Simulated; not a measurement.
## AcAu2 (AlB2-type structure)

Computed with an electronic-structure code (plane waves, PAW, 600 eV cutoff): PBEsol, scalar-relativistic, no spin polarisation, Γ-centred 8×8×8 mesh, 0.05 eV Gaussian smearing; PAW files: the program's generated set soft_2.

```
CELL_PARAMETERS angstrom
4.75465 0.00000 0.00000
-2.37733 4.11765 0.00000
0.00000 0.00000 3.86840
ATOMIC_POSITIONS crystal
Ac 0.00000 0.00000 0.00000
Au 0.33333 0.66667 0.50000
Au 0.66667 0.33333 0.50000
```

The start was a prototype's sites filled with these elements, not a measured cell.

Cell and atoms are those of this level's equilibrium.

```yaml
Space_group: P6/mmm (No. 191)
Volume: 25.25 Å³/atom
Band_gap: zero (metallic)
Density_of_states_at_the_Fermi_level: 0.60 states/(eV·atom)
f_electrons_orthogonalised_atomic_orbitals: Ac 0.53
Formation_energy_from_the_elements_0_K_uncorrected: -0.80 eV/atom
Bulk_modulus_Birch–Murnaghan: 79 GPa
Pressure_derivative_B0′: 2.7
```

The calculation's cell holds 59 valence electrons, an odd number. Without magnetic order each band takes two, so one stays part-filled and the crystal must be a metal.

The equation of state has an unusual shape (B0′ outside 2.8 to 7.5), so B0 is less sure. These numbers lack spin–orbit coupling.

Wall time of the runs with 3 atoms in the input, where recorded: PBEsol single point, 8 s; PBEsol fixed-volume relaxation (4 runs), 8.1 to 9.2 s each. They ran on 4 threads (processor not recorded). Each time covers all that its run computed. The program was a development build.
